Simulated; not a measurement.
SiO2 in space group P4_12_12 (No. 92; Si on 4a, O on 8b) at seven volumes, the unnamed program at the PBEsol level (PAW), shape and atoms relaxed at each. One row is withheld.

```json
[
 {"V (Å³/atom)": "13.439", "P (GPa)": "1.46", "gap on the k-mesh (eV)": "5.67"},
 {"V (Å³/atom)": "13.882", "P (GPa)": "0.90", "gap on the k-mesh (eV)": "5.64"},
 {"V (Å³/atom)": "14.325", "P (GPa)": "0.43", "gap on the k-mesh (eV)": "5.60"},
 {"V (Å³/atom)": "14.768", "P (GPa)": "0.01", "gap on the k-mesh (eV)": "5.57"},
 {"V (Å³/atom)": "15.211", "P (GPa)": "-0.38", "gap on the k-mesh (eV)": "5.54"},
 {"V (Å³/atom)": "15.654", "P (GPa)": "-0.67", "gap on the k-mesh (eV)": "5.52"},
 {"V (Å³/atom)": "16.097", "P (GPa)": "?", "gap on the k-mesh (eV)": "?"}
]
```

Task: Fit the shown pressures and predict the withheld one.

Result: Third-order Birch–Murnaghan: P = (3/2)B₀(x^(7/2) − x^(5/2))[1 + (3/4)(B′ − 4)(x − 1)] with x = (V₀/V)^(2/3). Least squares on the six rows gives V₀ = 14.772 Å³/atom, B₀ = 13.01 GPa, B′ = 3.64. At V = 16.097, x = 0.9443 and P = -0.96 GPa. The run itself gave -0.99 GPa.

Task: Do the same for the gap.

Result: A parabola in y = ln(V/V₀) gives E_g = 5.57 + (-1.0)y + (1)y² eV; at y = 0.0859 the fit with unrounded coefficients gives 5.50 eV. The run gave 5.50 eV.

Symmetry was held in the PBEsol relaxation.

Potentials: the earlier of the program's two PAW sets. The files were generated under PBE; for other functionals the program regenerates the frozen cores, and for LDA and PBEsol the local potential too.
